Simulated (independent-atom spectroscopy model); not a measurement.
Model calculation of the specular X-ray reflectivity by Parratt recursion with Névot-Croce roughness and Henke factors; no beam divergence or background; θ is the grazing angle of incidence, not 2θ. Photon energy 8047.8 eV (λ = 1.5406 Å).

Q: A film of ZnSe lies on SrTiO₃ (density 5.12 g/cm³, roughness 0.78 nm). What thickness, density and surface roughness give this curve?

(θ (°), log₁₀ R): (0.080, -0.01), (0.110, -0.01), (0.140, -0.01), (0.170, -0.02), (0.200, -0.02), (0.230, -0.03), (0.260, -0.05), (0.290, -0.12), (0.320, -0.53), (0.350, -1.22), (0.380, -1.25), (0.410, -1.46), (0.440, -1.86), (0.470, -1.83), (0.500, -1.93), (0.530, -2.25), (0.560, -2.36), (0.590, -2.31), (0.620, -2.48), (0.650, -2.75), (0.680, -2.76), (0.710, -2.74), (0.740, -2.91), (0.770, -3.15), (0.800, -3.14), (0.830, -3.12), (0.860, -3.28), (0.890, -3.50), (0.920, -3.49), (0.950, -3.46), (0.980, -3.60), (1.010, -3.82), (1.040, -3.84), (1.070, -3.79), (1.100, -3.90), (1.130, -4.11), (1.160, -4.17), (1.190, -4.11), (1.220, -4.19), (1.250, -4.40)

A: The curve was made with thickness 34.1 nm, density 4.87 g/cm³ and roughness 0.7 nm. In a fit the fringe spacing fixes the thickness, the fringe contrast the density (the film is lighter than the substrate, whose critical angle can dominate), and the decay at high angle the roughness. Three successive clear minima on this grid, from 0.89° to 1.16°, give λ/(2Δsin θ) ≈ 33 nm without a refraction correction.
